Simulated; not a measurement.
A starting guess for TiB2:

```xyz
3
Lattice="-1.4195 1.4195 3.4743 1.4195 -1.4195 3.4743 1.4195 1.4195 -3.4743" Properties=species:S:1:pos:R:3 pbc="T T T"
Ti     0.0000     0.0000     0.0000
B      0.0000     0.0000     2.3299
B      0.0000     0.0000     4.6187
```

What pressure and largest force component does the unnamed program at the r²SCAN level (PAW) find here?

13.7 GPa and 1.07 eV/Å.

Cell and atoms are relaxed under the start's symmetry. What changes?

The volume grows by 10.6 % and the energy changes by -838 meV/atom; space group I4/mmm. Structure at the end of this first relaxation, on a 12×12×12 k-mesh:
```xyz
3
Lattice="-1.6107 1.6107 2.9841 1.6107 -1.6107 2.9841 1.6107 1.6107 -2.9841" Properties=species:S:1:pos:R:3 pbc="T T T"
Ti     0.0000     0.0000     0.0000
B      0.0000     0.0000     2.2028
B      0.0000     0.0000     3.7653
```

The cell is a constructed one: a structure type filled with these elements; neither database checked (COD, Materials Project) lists it. It is not the phase usual at ambient conditions (space group No. 191). The r²SCAN relaxation kept the symmetry of its start; whether a distortion lowers the energy is not shown. The run is not spin-polarised.

Potentials: the earlier of the program's two PAW sets. The files were generated under PBE; for other functionals the program regenerates the frozen cores, and for LDA and PBEsol the local potential too.
